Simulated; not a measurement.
Here is the system:

VO2:
```xyz
6
Lattice="4.5352 0.0000 0.0000 0.0000 4.5362 0.0000 0.0000 0.0000 2.8031" Properties=species:S:1:pos:R:3 pbc="T T T"
V      0.0000     0.0000     0.0000
O      0.9120     3.6250     1.4015
O      3.6232     0.9112     1.4015
O      1.3556     1.3569     0.0000
O      3.1796     3.1794     0.0000
V      2.2676     2.2681     1.4015
```
The run is spin-polarised.

This is the PBEsol-relaxed structure.

All from PBEsol (plane waves, PAW), unless another level is named. Predict the Bader charges.

V +2.09, O -1.05 e.

The cell as run is Pnnm, very nearly tetragonal rutile (P4_2/mnm). Rutile is a known high-temperature phase of the composition, computed here at zero pressure and temperature. The PBEsol relaxation kept the symmetry of its start; its stability against distortions is not shown here. The final state is ferromagnetic, chosen from 2 collinear starts compared on coarse meshes (ties went to the first, and starts can fall back to one state), not a proven ground state. No Hubbard U is applied.

Potentials: the later of the program's two PAW sets.
